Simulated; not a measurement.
A: Mo (bcc, W type), a = 3.151 Å, b = 3.151 Å, c = 3.151 Å, α = 90.00°, β = 90.00°, γ = 90.00°
B: CdS (zinc blende), a = b = c = 5.878 Å, α = β = γ = 90.00°
C: CaO (rock salt), a = b = c = 4.795 Å, α = β = γ = 90.00°
D: hypothetical YSi (rock salt), a = b = c = 5.834 Å, α = β = γ = 90.00°
E: BaF₂ (fluorite), a = 6.195 Å, b = 6.195 Å, c = 6.195 Å, α = 90.00°, β = 90.00°, γ = 90.00°

Scan: energy over volume and axial ratio (atoms clamped). All come from one method, each on a k mesh of its own. All were relaxed with their symmetry unable to fall. Mo is run without spin polarisation. YSi is run without spin polarisation. YSi was placed on the rocksalt prototype; in this space group it isn't among the measured cells at hand, so it is a hypothetical phase, unless it forms under other conditions.

Problem. Order them by shear modulus C′ = (C11 − C12)/2 (fitted) (highest first) at the level r2SCAN (plane waves to 500 eV, PAW, scalar-relativistic).

Solution. A (156 GPa), C (86 GPa), D (72 GPa), E (25 GPa), B (9 GPa)

(A scan under strain: stresses follow from slopes of the energy per volume, elastic moduli from its curvatures.)
